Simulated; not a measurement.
A scan (energy against volume; even scaling of the relaxed cell, symmetry kept) gave these values. These are r2SCAN (plane waves to 500 eV, PAW, scalar-relativistic) values and carry that method's errors.

| Item | Value |
|---|---|
| Bulk modulus B₀ (third-order Birch-Murnaghan fit) | 14.3 GPa |
| Pressure derivative B₀′ (fit) | 3.5 |
| Equilibrium volume of the fit | 43.98 Å³/atom |

**Question.** Of these crystals, all scanned alike, which one is it?
A) Nb (bcc, W type)
B) hypothetical PdGe (rock salt)
C) Eu (bcc, W type)
D) hypothetical YSi (rock salt)

**Answer.** C, Eu (bcc, W type). The others have, for the bulk modulus: Nb 174 GPa, PdGe 120 GPa, YSi 68.1 GPa

All were relaxed with their symmetry unable to fall. Nb is run without spin polarisation. PdGe is run without spin polarisation. PdGe was placed on the rocksalt prototype; in this space group it isn't among the measured cells at hand, so it is a hypothetical phase, unless it forms under other conditions; the measured ambient cells at hand have space group No. 62. Relaxed Eu ends ferromagnetic. The relaxed volume of Eu is well below the measured one. YSi is run without spin polarisation. YSi was placed on the rocksalt prototype; in this space group it isn't among the measured cells at hand, so it is a hypothetical phase, unless it forms under other conditions. The magnetic order is the one the run started from; other orders were not tried. (This holds for the magnetic or f-shell members.) The filling of the f shell was not checked against other fillings, so treat energies with care. (This holds for the magnetic or f-shell members.)

(A scan under strain: stresses follow from slopes of the energy per volume, elastic moduli from its curvatures.)
